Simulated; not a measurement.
A starting guess for Li$_{2}$S:

```
CELL_PARAMETERS angstrom
      0.00000     2.86150     2.86150
      2.86150     0.00000     2.86150
      2.86150     2.86150     0.00000
ATOMIC_POSITIONS crystal
  Li 0.25000 0.25000 0.25000
  Li 0.75000 0.75000 0.75000
  S  0.00000 0.00000 0.00000
```

Q: What pressure does the unnamed program at the r²SCAN level (PAW) find here?

A: -0.7 GPa.

Q: Cell and atoms are relaxed under the start's symmetry. What changes?

A: The volume shrinks by 1.7 % and the energy changes by -1 meV/atom; space group Fm-3m. Structure at the end of this first relaxation, on a coarse k-mesh:
```
CELL_PARAMETERS angstrom
      0.00000     2.84519     2.84519
      2.84519     0.00000     2.84519
      2.84519     2.84519     0.00000
ATOMIC_POSITIONS crystal
  Li 0.25000 0.25000 0.25000
  Li 0.75000 0.75000 0.75000
  S  0.00000 0.00000 0.00000
```

The cell was relaxed with r²SCAN under the symmetry of its start.

Potentials: the later of the program's two PAW sets.
